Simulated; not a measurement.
Task: MoP in space group P-6m2 (No. 187; Mo on 1a, P on 1f) is relaxed with plane-wave PAW r²SCAN. What lattice parameters of the conventional cell result?

Result: a = 3.235 Å, c = 3.182 Å.

Task: Is it a metal or does it have a gap at this level?

Result: No gap at this level.

The r²SCAN relaxation kept the symmetry of its start; of distortions, only those at the zone centre were tested. No spin polarisation was allowed. Spin–orbit coupling is left out wherever it is not named.

Potentials: the later of the program's two PAW sets.
